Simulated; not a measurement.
AlAs (zinc blende, F-43m) at seven volumes, r²SCAN in a plane-wave PAW code, scaled uniformly. One row is withheld.

```
V (Å³/atom)  P (GPa)  gap on the k-mesh (eV)
-----------  -------  ----------------------
20.821          8.72                    1.66
21.508          5.35                    1.72
22.194          2.47                    1.77
22.881          0.00                    1.81
23.567         -2.11                    1.86
24.253             ?                       ?
24.940         -5.44                    1.91
```

Question: Fit the shown pressures and predict the withheld one.

Answer: P = (3/2)B₀(x^(7/2) − x^(5/2))[1 + (3/4)(B′ − 4)(x − 1)] with x = (V₀/V)^(2/3). Least squares on the six rows gives V₀ = 22.882 Å³/atom, B₀ = 75.8 GPa, B′ = 4.21. At V = 24.253, x = 0.9619 and P = -3.90 GPa. The run itself gave -3.91 GPa.

Question: Do the same for the gap.

Answer: A parabola in y = ln(V/V₀) gives E_g = 1.82 + (1.4)y + (-3)y² eV; at y = 0.0582 that is 1.89 eV. The run gave 1.89 eV.

The r²SCAN relaxation kept the symmetry of its start; phonons on a q-mesh show no instability. Spin–orbit coupling is left out wherever it is not named.

Potentials: the later of the program's two PAW sets.
